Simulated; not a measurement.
A starting guess for HfC:

```
CELL_PARAMETERS angstrom
      4.37400     0.00000     0.00000
      0.00000     4.37400     0.00000
      0.00000     0.00000     4.37400
ATOMIC_POSITIONS crystal
  Hf 0.00000 0.50000 0.50000
  Hf 0.50000 0.00000 0.50000
  Hf 0.50000 0.50000 0.00000
  C  0.50000 0.00000 0.00000
  C  0.00000 0.50000 0.00000
  C  0.00000 0.00000 0.50000
```

Problem. What pressure does the unnamed program at the r²SCAN level (PAW) find here?

Solution. 24.0 GPa.

Problem. Cell and atoms are relaxed under the start's symmetry. What changes?

Solution. The volume grows by 12.6 % and the energy changes by -120 meV/atom; space group Pm-3m. Structure at the end of this first relaxation, on a coarse k-mesh:
```
CELL_PARAMETERS angstrom
      4.54989     0.00000     0.00000
      0.00000     4.54989     0.00000
      0.00000     0.00000     4.54989
ATOMIC_POSITIONS crystal
  Hf 0.00000 0.50000 0.50000
  Hf 0.50000 0.00000 0.50000
  Hf 0.50000 0.50000 0.00000
  C  0.50000 0.00000 0.00000
  C  0.00000 0.50000 0.00000
  C  0.00000 0.00000 0.50000
```

The start of the workflow was typed in or built on a structure type; neither database checked (COD, Materials Project) lists it. It is not the phase usual at ambient conditions (space group No. 225). Symmetry was held in the r²SCAN relaxation; its stability against distortions is not shown here. No spin polarisation was allowed. Its formation energy is positive at this level, so the cell may be metastable or incomplete. Spin–orbit coupling is left out wherever it is not named.

Potentials: the earlier of the program's two PAW sets. The files were generated under PBE; for other functionals the program regenerates the frozen cores, and for LDA and PBEsol the local potential too.
